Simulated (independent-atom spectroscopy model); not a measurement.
# Electron backscattering and penetration of TaN

Material: TaN, density 14.3 g/cm³ (nominal value). Simulated by single-scattering Monte Carlo in a thick homogeneous target (6000 tracks per energy, so values carry statistical noise): Dirac partial-wave elastic cross sections of free atoms and continuous slowing down by the Joy-Luo formula, without straggling or secondary electrons. Tracks are followed down to 3 % of the beam energy or 100 eV, whichever is larger.

Beam tilt 60° from the normal.

| beam (keV) | backscatter coefficient | mean exit energy / beam energy | depth holding 99 % of tracks (nm) | median deposition depth (nm) | radius holding 90 % of exits (nm) |
| --- | --- | --- | --- | --- | --- |
| 2 | 0.55 | 0.74 | 22 | 4.7 | 13 |
| 15 | 0.60 | 0.82 | 400 | 100 | 220 |
| 50 | 0.64 | 0.83 | 2700 | 700 | 1500 |

Run: 1.1 s of CPU time on 1 thread of Intel(R) Xeon(R) Processor @ 2.60GHz (shared host), peak memory 0.87 GiB.
